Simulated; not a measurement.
Q: SnPd3 (Cu3Au type, Pm-3m) is relaxed with plane-wave PAW r²SCAN. What lattice parameters of the conventional cell result?

A: a = 4.002 Å.

The first step of the workflow began from a Materials Project structure, measured or hypothetical; the Crystallography Open Database files this formula in space group No. 221, but the cells were not matched. Whether it is the stable phase at ambient conditions was not checked. The r²SCAN relaxation kept the symmetry of its start; its stability against distortions is not shown here. The run is not spin-polarised. Spin–orbit coupling is left out wherever it is not named.

Potentials: the later of the program's two PAW sets.
